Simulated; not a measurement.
## SiGe: clamped-ion strain scan

The calculation used DFT PBE, scalar-relativistic, plane waves, PAW. The runs took a 420 eV cutoff, a Γ-centred 12×12×6 mesh and Gaussian smearing (0.03 eV). No spin polarisation. Energies are free energies at this smearing, counted from the undisturbed cell; pressure is positive in compression.

Zero of the scan (relaxed at this level; it needn't be the usual structure):

```yaml
crystal:
  lattice:
    - [3.94297, 0.00000, 0.00000]
    - [-1.97148, 3.41471, 0.00000]
    - [0.00000, 0.00000, 6.50999]
  atoms:
    - { symbol: Si, position: [0.66667, 0.33333, 0.87464] }
    - { symbol: Si, position: [0.33333, 0.66667, 0.37464] }
    - { symbol: Ge, position: [0.66667, 0.33333, 0.50036] }
    - { symbol: Ge, position: [0.33333, 0.66667, 0.00036] }
```

The cell is strained by ε times the Voigt pattern (0, 0, 1, 0, 0, 0) (xx, yy, zz, yz, xz, xy; engineering shear) with fractional coordinates fixed.

```tsv
ε	ΔE (meV/atom)
-0.1500	513.5
-0.1125	254.1
-0.0750	99.8
-0.0375	22.2
0.0000	0.0
0.0375	17.0
0.0750	61.1
0.1125	123.0
0.1312	158.4
0.1500	196.0
```

Task: Predict the pressure (GPa) at each point.

Result:
| ε | pressure (GPa) |
| --- | --- |
| -0.1500 | 22.7 |
| -0.1125 | 14.3 |
| -0.0750 | 8.0 |
| -0.0375 | 3.3 |
| 0.0000 | 0.0 |
| 0.0375 | -2.3 |
| 0.0750 | -4.0 |
| 0.1125 | -5.1 |
| 0.1312 | -5.5 |
| 0.1500 | -5.8 |

Time and hardware: 10 of the runs behind this (PBE single point; inputs of 4 atoms) took 3.4 to 5.7 s of wall time each (median 4 s), on one thread of AMD EPYC 9R45 (Zen 5). Launch command: `dft run input.yaml --threads 1 --pin off --max-ram 2560MiB --backend cpu --events-out ev --progress --plain --runs-dir out`. The hosts were shared, so the times are rough. The program was a development build.
